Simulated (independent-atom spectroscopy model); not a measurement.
## NdCoO₃: photoelectron survey

Material: NdCoO₃, density 7.785 g/cm³ (from a cell in the Crystallography Open Database). Peak areas are calculated for a homogeneous solid (computed cross sections, dipole angular factors, TPP-2M paths, tabulated binding energies of the elements, no chemical shifts). The TPP-2M gap parameter is set to 0, which shortens the paths if the solid is an insulator. Listed are full shells bound by more than 14 eV, with kinetic energy above 150 eV and area above 1 % of the strongest (a doublet is listed only if both partners pass the cuts on binding and kinetic energy, and then whole if its stronger partner passes 1 %); Auger lines and the 2s levels of N, O and F are left out, and shallow levels are bands in real solids.

Conditions: photon energy 1486.7 eV, 54.7° between source and analyser.

```csv
binding energy (eV),assignment,relative intensity
21.1,Nd 5p,4.4
37.5,Nd 5s,1.5
58.9,Co 3p3/2,7.6
59.9,Co 3p1/2,3.9
101.0,Co 3s,4.8
120.5,Nd 4d,46.9
224.6,Nd 4p3/2,18.2
243.3,Nd 4p1/2,8.6
319.2,Nd 4s,7.0
532.0,O 1s,39.0
778.1,Co 2p3/2,43.9
793.2,Co 2p1/2,22.4
925.1,Co 2s,15.0
980.4,Nd 3d5/2,100.0
1003.3,Nd 3d3/2,67.1
```

Q: How do the shares of the listed intensity compare with the atomic fractions?

A: Nd: 65.0 % of the intensity, 20.0 % of the atoms; Co: 25.0 % of the intensity, 20.0 % of the atoms; O: 10.0 % of the intensity, 60.0 % of the atoms. Subshell cross sections and mean free paths differ from peak to peak.
